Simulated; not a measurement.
ReS2:
```
ReS2
1.0
    1.64629     0.95049     5.90920
   -1.64629     0.95049     5.90920
    0.00000    -1.90097     5.90920
Re S
1 2
Cartesian
  0.00000   0.00000  17.72732
  0.00000   0.00000  13.25433
  0.00000   0.00000  10.38219
```

Relaxed with r²SCAN+D4. Special points in fractions of this cell's reciprocal vectors: Γ (0.000, 0.000, 0.000); T (0.500, 0.500, 0.500); H2 (0.816, 0.184, 0.500); H0 (0.500, -0.184, 0.184); L (0.500, 0.000, 0.000); S0 (0.342, -0.342, 0.000); S2 (0.658, 0.000, 0.342); F (0.500, 0.000, 0.500).

Q: List the band energies nearest the Fermi level at these points for the unnamed program at the r²SCAN+D4 level (PAW).

A: In eV from the Fermi level; about four levels below and three above (degenerate sets whole), none deeper than 8.9 eV; points with the same levels are listed once.

| k | below | above |
|---|---|---|
| Γ | -4.40 -4.40 -2.00 -1.92 | 0.67 0.67 1.33 1.33 |
| T | -4.36 -4.36 -4.32 -1.05 | 0.78 0.78 1.17 1.17 |
| H2 | -5.19 -3.85 -2.45 -1.29 | 1.52 1.93 3.10 |
| L | -3.86 -3.27 -2.90 -0.09 | 0.13 2.41 2.59 |
| S0 | -5.12 -3.89 -2.41 -1.34 | 1.53 1.95 3.09 |
| F | -4.03 -3.86 -2.82 -0.16 | 0.15 2.06 3.09 |

Space group R3m. The cell is a constructed one: a structure type filled with these elements; neither database checked (COD, Materials Project) lists it. Its standing as an ambient phase is unchecked. The r²SCAN+D4 relaxation kept the symmetry of its start; its stability against distortions is not shown here. The run is not spin-polarised. With an odd number of electrons in the cell and no spin polarisation, the count alone makes it a metal. Scalar-relativistic: spin–orbit coupling is off unless named, which matters more the heavier the elements.

Potentials: the earlier of the program's two PAW sets.
